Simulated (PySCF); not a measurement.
**What different calculations give for C4H6ClF (SMILES C[C@]1(F)C[C@H]1Cl)**

**Molecular properties.** Dipole moment: 2.94 D (B3LYP/def2-TZVP, PySCF) [1]. Dipole moment: 2.81 D (PBE/def2-TZVP, PySCF) [1]. Highest occupied level: -7.55 eV (B3LYP/def2-TZVP, PySCF) [1]. Highest occupied level: -6.41 eV (PBE/def2-TZVP, PySCF) [1]. Mean static polarisability: 59.1 bohr³ (B3LYP/def2-TZVP, PySCF) [1]. Mean static polarisability: 60.6 bohr³ (PBE/def2-TZVP, PySCF) [1]. Orbital gap: 7.82 eV (B3LYP/def2-TZVP, PySCF) [1]. Orbital gap: 5.80 eV (PBE/def2-TZVP, PySCF) [1].

[1] gas phase, geometry B3LYP-D3(BJ)/def2-SVP.

Levels differ between rows, so values are not all on one footing.
